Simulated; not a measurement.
# PdS2 and its competing phases

The calculation used DFT PBE, scalar-relativistic, plane waves, PAW. Settings: cutoff 420 eV, Γ-centred meshes spaced at most about 0.3 Å⁻¹, and about 0.25 Å⁻¹ or finer for metals (2π included), Gaussian smearing. No spin polarisation.

Energies over the elements count from the elements' standard structures at the same level, with no fitted energy shifts.

These are static total energies at zero pressure. Weakly bound directions are ill-defined at this level, which has no dispersion term (Pbca), and this can change margins and order among such cells. The reference form of S is held partly by dispersion forces, which this level lacks.

The competitors are the elements and 5 reference phases of this chemical system (from databases or known types: Pd16S7, Pd3S, Pd4S, PdS, PdS2), relaxed at the same level; other known phases may be missing.

The candidate was reached from: random cell.

```cif
data_structure
_symmetry_space_group_name_H-M 'P 1'
_symmetry_Int_Tables_number 1
_cell_length_a 3.4652
_cell_length_b 3.4652
_cell_length_c 4.7629
_cell_angle_alpha 90.000
_cell_angle_beta 90.000
_cell_angle_gamma 90.000
_cell_volume 57.19
loop_
_atom_site_label
_atom_site_type_symbol
_atom_site_fract_x
_atom_site_fract_y
_atom_site_fract_z
_atom_site_occupancy
Pd1 Pd 0.50000 0.50000 0.00000 1
S1 S 0.00000 0.00000 0.00000 1
S2 S 0.50000 0.50000 0.50000 1
```

Question: Where does it stand against these competitors?

Answer: Not the lowest form: another structure of the same formula lies lower. Its formation energy is 0.375 eV/atom. The lowest competing phase at this composition is this:

```json
{"phase": "PdS2", "space group": "Pbca (No. 61)", "source": "Materials Project", "share of atoms": "1.0000", "ΔE_f (eV/atom)": "-0.289"}
```

The candidate lies 0.66 eV/atom above this phase. The candidate matches no cell in the subsets of the Crystallography Open Database and the Materials Project at hand. A phase this far over the hull is unlikely to be made.
